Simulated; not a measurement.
**A film clamped to a substrate in RbSrCl3**

Theory: DFT PBE, scalar-relativistic, plane waves, PAW. Settings: plane waves to 420 eV, k-mesh 4×4×4 (Γ-centred), Gaussian smearing 0.05 eV. No spin polarisation. Energies are free energies at this smearing, counted from the undisturbed cell; pressure is positive in compression.

The starting cell (as given, not relaxed at this level; it stands at 0.0 GPa, and it needn't be the usual structure):

```
Rb Sr Cl
1.0
     5.69630    0.00000    0.00000
     0.00000    5.69630    0.00000
     0.00000    0.00000    5.69630
Rb Sr Cl
1 1 3
Direct
  0.50000 0.50000 0.50000
  0.00000 0.00000 0.00000
  0.50000 0.00000 0.00000
  0.00000 0.50000 0.00000
  0.00000 0.00000 0.50000
```

The cell (5 atoms, V0 = 184.83 Å³) is strained by p along both x and y and by q along z, fractional coordinates fixed. τp = (1/V0) ∂E/∂p = (σxx + σyy)(1 + p)(1 + q) and τq = (1/V0) ∂E/∂q = σzz(1 + p)², with tension positive.

| p | q | ΔE (meV/atom) | τp (GPa) | τq (GPa) |
| --- | --- | --- | --- | --- |
| 0.000 | 0.000 | 0.00 | 0.05 | 0.03 |
| -0.030 | 0.000 | 12.33 | -3.83 | -0.38 |
| 0.030 | 0.000 | 10.51 | 2.83 | 0.40 |
| 0.000 | -0.030 | 5.46 | -0.34 | -1.71 |
| 0.000 | 0.030 | 4.61 | 0.43 | 1.23 |

Question: Get the second derivatives of the energy density.

Answer: Central differences give A = ∂τp/∂p = 111 GPa (C11 + C22 + 2 C12), C = ∂τq/∂q = 49 GPa (C33) and the cross term B = ∂τq/∂p = 12.9 GPa (C13 + C23); ∂τp/∂q = 12.9 GPa must equal B, and any difference shows higher-order terms. Steps this large leave an error of some per cent of A or C in all of these, which can swamp a small B. The ions are clamped. In a cubic crystal C11 = C = 49, C12 = B/2 = 6.4 GPa and A should be 2(C11 + C12) = 111 GPa; the bulk modulus is (C11 + 2 C12)/3 = 20.6 GPa.

Question: A film of this crystal grows with z along the normal on a substrate that imposes p. How does its thickness respond, and what does the misfit cost?

Answer: Count p and q from the stress-free cell. A free surface needs τq = 0, so q = −(B/C) p = -0.26 p. The energy density left is (A − B²/C) p²/2 = M p², with the biaxial modulus M = 54 GPa; a misfit of 1 % costs 1.24 meV/atom, against 1.28 meV/atom if the thickness were held.

At p = -0.030 the energies along q are 20.7 (q = -0.030), 12.3 (q = 0.000), 14.2 (q = 0.030) meV/atom.

Question: Does the linear rule hold at this misfit?

Answer: A parabola through the lowest point and its neighbours has its minimum at q = 0.009, 11.8 meV/atom. With the stress left in the starting cell, τp0 and τq0, linear elasticity gives q = −(τq0 + Bp)/C = 0.007 and E = V0(τp0 p + τq0 q + Ap²/2 + Bpq + Cq²/2)/N = 10.8 meV/atom. The two agree within a tenth in energy.

Symmetry holds off the tilts and polar distortions that many cubic perovskites undergo.

Cost: 8 of the runs behind this (PBE single point; inputs of 5 atoms) needed 5.7 to 11 s of wall time each (median 9.8 s), on one thread (processor not recorded). The program was a development build.
